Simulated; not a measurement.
## Is this HfWC₂ stable against decomposition?

The calculation used an electronic-structure code, DFT PBE, scalar-relativistic, plane waves, PAW. All cells share a 420 eV cutoff and Γ-centred k meshes spaced at most about 0.3 Å⁻¹ (about 0.25 or finer for metals, 2π included). No spin polarisation.

Energies over the elements count from the elements' standard structures at the same level, with no fitted energy shifts.

Temperature and zero-point effects are left out. Spin–orbit coupling, which can matter for Hf and W, is left out. The reference form of C is held partly by dispersion forces, which this level lacks.

The competitors are the elements and 5 reference phases of this chemical system (from databases or known types: HfC, HfW2, HfWC2, W2C, WC), relaxed at the same level; other known phases may be missing.

The candidate was reached from: random cell.

```xyz
4
Lattice="4.0566 0.0000 0.0000 0.0000 4.0566 0.0000 0.0000 0.0000 3.0581" Properties=species:S:1:pos:R:3 pbc="T T T"
Hf    2.0283    2.0283    2.0469
W     0.0000    0.0000    0.2309
C     2.0283    0.0000    0.2120
C     0.0000    2.0283    0.2120
```

The lowest competing mixture at this composition:

```tsv
phase	space group	source	share of atoms	ΔE_f (eV/atom)
HfC	Fm-3m (No. 225)	COD	0.5000	-0.918
WC	P-6m2 (No. 187)	Materials Project	0.5000	-0.145
```

Question: What are the hull's energy here, the candidate's formation energy and its margin?

Answer: The hull lies at -0.531 eV/atom, the weighted sum of the last column. The candidate has 0.142 eV/atom, which is 0.67 eV/atom above it. The candidate matches no cell in the subsets of the Crystallography Open Database and the Materials Project at hand. The margin is far too high for a likely synthesis.
